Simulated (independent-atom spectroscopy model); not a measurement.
**Angle-resolved photoemission from 1.7 nm MoSe₂ on Si**

Model calculation of the angle-resolved photoelectron peak ratio of a uniform film on a substrate, with effective attenuation lengths from TPP-2M inelastic mean free paths (nominal band gaps) corrected for elastic scattering by the single-scattering albedo, Dirac-Hartree-Slater cross sections, magic-angle geometry in the dipole approximation. Angles are from the surface normal. Film MoSe₂ (6.86 g/cm³) on Si (2.33 g/cm³), photon energy 1486.7 eV, peaks Mo 3p3/2 (film) and Si 2s (substrate).

Attenuation lengths: 1.64 nm for the film peak in the film, 1.95 nm for the substrate peak in the film and 2.75 nm in the substrate.

The ratio is R = R∞·[1 − exp(−d/(L_f cos θ))]/exp(−d/(L_s cos θ)), with L_f and L_s the first two lengths and R∞ = 1.218 the ratio of the bulk signals, which holds the third.

```
emission angle (°)  film/substrate ratio
                 0                  1.88
                10                  1.93
                20                  2.06
                30                  2.33
                40                  2.83
                45                  3.22
                50                  3.80
                55                  4.67
```
